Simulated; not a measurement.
## TiRu₃: what symmetry allows forces and stress to be

```
CELL_PARAMETERS angstrom
4.03523 0.00000 0.00000
0.00000 3.92361 0.05481
0.00000 0.05481 4.04361
ATOMIC_POSITIONS crystal
Ti 0.03334 0.00000 0.00000
Ru 0.39087 0.50000 0.00000
Ru 0.55898 0.00000 0.50000
Ru 0.01682 0.50000 0.50000
```

Computed with DFT PBE, scalar-relativistic, plane waves, PAW.

Cutoff 420 eV; k points 10×10×10 on the computed 4-atom cell (Γ-centred); Gaussian smearing, width 0.10 eV; no spin polarisation.

This distorted cell has space group P2, with 2 operations.

Problem. Without a calculation: in which directions can each atom feel a force?

Solution. A force must be left unchanged by every operation that keeps its atom in place, so it lies in the space that those operations leave fixed. Atoms that the group maps onto each other feel forces of one size.
| atom | site symmetry | operations at the site | equivalent to atom | allowed force (Cartesian) |
| --- | --- | --- | --- | --- |
| Ti1 | 2 | 2 | 1 | along (1.00, 0.00, 0.00) |
| Ru2 | 2 | 2 | 2 | along (1.00, 0.00, 0.00) |
| Ru3 | 2 | 2 | 3 | along (1.00, 0.00, 0.00) |
| Ru4 | 2 | 2 | 4 | along (1.00, 0.00, 0.00) |

That leaves 4 independent force components of 12, tied by 1 condition that the forces sum to zero, so 3 remain. A relaxation in this cell that keeps the symmetry moves the atoms in these directions alone.

Problem. And the stress tensor?

Solution. It must be invariant under the point group, which leaves 4 independent components: xz, xy vanish.

Problem. Do the computed values obey this?

Solution. Yes. Forces (eV/Å):
```
Ti1 -1.000  0.000  0.000
Ru2  2.245  0.000  0.000
Ru3 -0.317  0.000  0.000
Ru4 -0.928  0.000  0.000
```

Stress (GPa, compression positive, xx yy zz yz xz xy): -14.03 -7.80 -12.43 -1.15 0.00 0.00. The program imposes the same operations on density, forces and stress, so this confirms the analysis and is no independent test of the calculation.

Spin polarisation was left out, and a magnetic state may lie lower.

Run time: the PBE single point behind this (4 atoms in its input) took 72 s on one thread (processor not recorded). The program was a development build.
